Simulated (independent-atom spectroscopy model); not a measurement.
## Angle-resolved photoemission from 0.77 nm NiO on GaAs

Simulated: angle-resolved photoelectron peak ratio of a uniform film on a substrate, with effective attenuation lengths from TPP-2M inelastic mean free paths (nominal band gaps) corrected for elastic scattering by the single-scattering albedo, Dirac-Hartree-Slater cross sections, magic-angle geometry in the dipole approximation. Angles are from the surface normal. Film NiO (6.47 g/cm³) on GaAs (5.32 g/cm³), photon energy 9251.7 eV, peaks Ni 1s (film) and As 2s (substrate).

Attenuation lengths: 1.41 nm for the film peak in the film, 9.20 nm for the substrate peak in the film and 11.0 nm in the substrate.

The ratio is R = R∞·[1 − exp(−d/(L_f cos θ))]/exp(−d/(L_s cos θ)), with L_f and L_s the first two lengths and R∞ = 2.507 the ratio of the bulk signals, which holds the third.

```
emission angle (°)  film/substrate ratio
                 0                  1.15
                10                  1.16
                20                  1.21
                30                  1.29
                40                  1.43
                45                  1.52
                50                  1.64
                55                  1.78
```
